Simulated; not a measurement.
MgS:
```
MgS
1.0
    0.00000     2.60256     2.60256
    2.60256     0.00000     2.60256
    2.60256     2.60256     0.00000
Mg S
1 1
Direct
  0.00000   0.00000   0.00000
  0.50000   0.50000   0.50000
```

This is the r²SCAN-relaxed structure.

**Question.** All from r²SCAN (plane waves, PAW), unless another level is named. Predict the Bader charges.

**Answer.** Mg +1.71, S -1.71 e.

Space group Fm-3m (rock salt). Symmetry was held in the r²SCAN relaxation.

Potentials: the earlier of the program's two PAW sets. The files were generated under PBE; for other functionals the program regenerates the frozen cores, and for LDA and PBEsol the local potential too.
